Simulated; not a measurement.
Formation energies at 0 K from plane-wave PAW PBE, against the elements in the same set-up, with no fitted corrections:

| phase | ΔH_f (eV/atom) |
|---|---|
| BePd2, MoSi2 or CaC2 type | -0.497 |
| Be5Pd, F-43m (Be on 4c, Be on 16e, Pd on 4a) | -0.313 |

**Question.** Is BePd, CsCl type stable against these phases and the elements? Estimate its formation energy too.

**Answer.** Its ΔH_f is -0.579 eV/atom. The lowest competing mixture is 0.67 BePd2 + 0.33 Be5Pd (fractions of atoms) at -0.435 eV/atom, so it lies 143 meV/atom below it and is stable within this set. The full set behind this holds at least three quarters of the ordered compounds of these elements in the selection from the Crystallography Open Database that was checked; others could change the result.

Standing as an ambient phase not checked: BePd, CsCl type; BePd2, MoSi2 or CaC2 type; Be5Pd, F-43m (Be on 4c, Be on 16e, Pd on 4a). Perhaps ordered models of mixed-site phases: Be5Pd, F-43m (Be on 4c, Be on 16e, Pd on 4a). All cells were relaxed under the symmetry of their starts (and spin orders); stability against distortions was not tested throughout. Rows with no word on spin ran without spin polarisation. Scalar-relativistic: spin–orbit coupling is off unless named, which matters more the heavier the elements.

Potentials: the later of the program's two PAW sets.

Formation energies count from the lowest solids of the elements computed at the same level, not from gases.
